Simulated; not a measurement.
## Ga3Ni2: computed property card

Ga3Ni2:
```yaml
crystal:
  lattice:
    - [4.02183, 0.00000, 0.00000]
    - [-2.01092, 3.48301, 0.00000]
    - [0.00000, 0.00000, 4.84829]
  atoms:
    - { symbol: Ni, position: [0.33333, 0.66667, 0.14199] }
    - { symbol: Ni, position: [0.66667, 0.33333, 0.85801] }
    - { symbol: Ga, position: [0.00000, 0.00000, 0.00000] }
    - { symbol: Ga, position: [0.33333, 0.66667, 0.64061] }
    - { symbol: Ga, position: [0.66667, 0.33333, 0.35939] }
```

Space group P-3m1 (No. 164), La2O3 or Ni2Al3 type; conventional cell a = 4.022 Å, b = 4.022 Å, c = 4.848 Å, α = 90.00°, β = 90.00°, γ = 120.00°.

Method: DFT-r²SCAN with PAW potentials. The cell and atoms are relaxed at this level. Other levels are named where they apply.

### Cell and energy

```json
{
  "volume_per_atom": "13.58 Å³",
  "density": "7.98 g/cm³",
  "Formation energy from the elements (no fitted shifts)": "-0.43 eV/atom"
}
```

### Electronic structure

```json
{
 "electronic_character": "metallic (no gap)",
 "Density of states at the Fermi level": "0.26 states/eV per atom (mean over ±0.08 eV)"
}
```

### Magnetism

```json
{
 "magnetic_order": "non-magnetic (starting moments vanished)"
}
```

### Mechanics

```json
{
  "Bulk modulus (Birch–Murnaghan fit)": "143 GPa",
  "Pressure derivative B′": "4.9"
}
```

### Charges

```json
{
  "bader_charges": "Ni -0.47, Ga +0.30 to +0.35 e"
}
```

The workflow started from an entry of the Crystallography Open Database (COD). Its standing as an ambient phase is unchecked. The r²SCAN relaxation kept the symmetry of its start; its stability against distortions is not shown here. The workflow began spin-polarised and lost its moments. Axis ratios of metals converge slowly with the k-mesh, so a and c are less sure than the volume. The references are the lowest solids computed at this level, not always the standard phases. Spin–orbit coupling is left out wherever it is not named.

Potentials: the later of the program's two PAW sets.
